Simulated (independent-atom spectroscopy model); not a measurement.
**X-ray fluorescence of Er₆CoBr₁₀**

Material: Er₆CoBr₁₀, density 6.013 g/cm³ (from a DFT-relaxed cell). Calculated with the Sherman equation for a thick sample under monochromatic light: primary fluorescence only, ideal detector. Only a fixed set of main lines is modelled (Kα, Kβ; from Sc Lℓ, Lη, Lα, Lβ1-4,6,15, Lγ1-3; from Gd Mα and Mβ, which are rough), and Siegbahn partners within 80 eV are merged at their weighted mean. Lines under 1 keV or 0.3 % are left out.

Conditions: 12 keV photons, incidence 30°, take-off 60° from the surface.

| energy (keV) | assignment | relative intensity | depth (μm) |
| --- | --- | --- | --- |
| 1.405 | Er Mα1,2 | 2.7 | 0.89 |
| 1.449 | Er Mβ | 0.54 | 0.48 |
| 6.151 | Er Lℓ | 3.7 | 3.3 |
| 6.925 | Co Kα1,2 | 14.2 | 3.9 |
| 6.944 | Er Lα1,2 | 100.0 | 3.9 |
| 7.058 | Er Lη | 1.6 | 3.9 |
| 7.649 | Co Kβ1,3 | 2.1 | 4.3 |
| 7.745 | Er Lβ4 | 9.4 | 4.2 |
| 7.811 | Er Lβ1 | 65.7 | 4.2 |
| 7.909 | Er Lβ6 | 1.1 | 4.3 |
| 7.939 | Er Lβ3 | 13.0 | 4.3 |
| 8.189 | Er Lβ2,15 | 19.5 | 4.4 |
| 9.088 | Er Lγ1 | 10.3 | 3.8 |
| 9.412 | Er Lγ2,3 | 4.5 | 3.5 |

The depth is the 1/e sampling depth of each line in this geometry.

No peak is listed for Br: its lines are not excited, lie outside the range or fall under the cut.
